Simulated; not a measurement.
# What DFT gives for RbBi

```
CELL_PARAMETERS angstrom
4.18044 0.00000 0.00000
0.00000 4.18044 0.00000
0.00000 0.00000 4.18044
ATOMIC_POSITIONS crystal
Bi 0.50000 0.50000 0.50000
Rb 0.00000 0.00000 0.00000
```

Method: PBE, no spin polarisation; PAW, plane waves to 420 eV, 8×8×8 Γ-centred mesh, fermi-dirac occupations (width 0.1 eV), atoms fixed.

Task: What does the stress say?

Result: The pressure is 3.1 GPa (compression positive), so with the atoms held at these fractions the cell would first expand.

Task: Is it stable against the elements?

Result: 0.01 eV an atom against the elements' usual phases (free molecules for gases, crystals otherwise, with no correction for O₂ or N₂), too near zero to call. Relaxing would lower it.

Task: Describe some of the short contacts.

Result: Bi–Rb at 3.62 Å: least valence density 0.07 e/Å³ and ELF 0.08 there. Bi–Bi at 4.18 Å: least valence density 0.08 e/Å³ and ELF 0.37 there. Rb–Rb at 4.18 Å: least valence density 0.02 e/Å³ and ELF 0.02 there, so no covalent bond. These are pseudo-fields; inside the PAW spheres they differ from the all-electron ones.

Task: Metal or insulator?

Result: It is a metal, with about 1.5 states/eV a cell as the mean within 0.25 eV of the Fermi level, mostly Bi p (92 %).

Task: Give the Bader charges.

Result: Bader charges in e: Rb +0.62, Bi -0.62. In the mean Rb gives up most and Bi takes most.

Origin: a known structure type with other elements, at an estimated volume, so it need not be a known compound.

The run behind this (2 atoms in its input) took 12 s of wall time on one thread (processor not recorded). The program was a development build.
